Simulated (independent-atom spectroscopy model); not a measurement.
# Hf₄AlSi: electron backscattering and penetration

Material: Hf₄AlSi, density 11.045 g/cm³ (from a DFT-relaxed cell). Monte Carlo simulation with 6000 electron tracks, free-atom Dirac elastic cross sections and the Joy-Luo stopping power; no straggling, secondaries or channelling.

Beam tilt 0° from the normal.

| beam (keV) | backscatter coefficient | mean exit energy / beam energy | depth holding 99 % of tracks (nm) | median deposition depth (nm) | radius holding 90 % of exits (nm) |
| --- | --- | --- | --- | --- | --- |
| 7 | 0.42 | 0.75 | 180 | 52 | 87 |
| 30 | 0.45 | 0.77 | 1700 | 490 | 860 |
| 50 | 0.45 | 0.77 | 3900 | 1100 | 2000 |

Run: 2.7 s of CPU time on 1 thread of Intel(R) Xeon(R) Processor @ 2.60GHz (shared host), peak memory 0.87 GiB.
